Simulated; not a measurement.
A starting guess for AgI:

```yaml
crystal:
  lattice:
    - [4.56272, 0.00000, 0.00000]
    - [-2.28136, 3.95143, 0.00000]
    - [0.00000, 0.00000, 6.35932]
  atoms:
    - { symbol: Ag, position: [0.00000, 0.00000, 0.00000] }
    - { symbol: Ag, position: [0.00000, 0.00000, 0.50000] }
    - { symbol: I, position: [0.33333, 0.66667, 0.25000] }
    - { symbol: I, position: [0.66667, 0.33333, 0.75000] }
```

**Question.** What pressure does PBE (plane waves, PAW) find here?

**Answer.** 0.9 GPa.

**Question.** Cell and atoms are relaxed under the start's symmetry. What changes?

**Answer.** The volume grows by 2.9 % and the energy changes by -6 meV/atom; space group P6_3/mmc. Structure at the end of this first relaxation, on a coarse k-mesh:
```yaml
crystal:
  lattice:
    - [4.48869, 0.00000, 0.00000]
    - [-2.24435, 3.88732, 0.00000]
    - [0.00000, 0.00000, 6.76058]
  atoms:
    - { symbol: Ag, position: [0.00000, 0.00000, 0.00000] }
    - { symbol: Ag, position: [0.00000, 0.00000, 0.50000] }
    - { symbol: I, position: [0.33333, 0.66667, 0.25000] }
    - { symbol: I, position: [0.66667, 0.33333, 0.75000] }
```

The start of the workflow was typed in or built on a structure type; neither database checked (COD, Materials Project) lists it. It is not the phase usual at ambient conditions (space group No. 186, 216). Symmetry was held in the PBE relaxation; whether a distortion lowers the energy is not shown. The run is not spin-polarised. Scalar-relativistic: spin–orbit coupling is off unless named, which matters more the heavier the elements.

Potentials: the later of the program's two PAW sets.
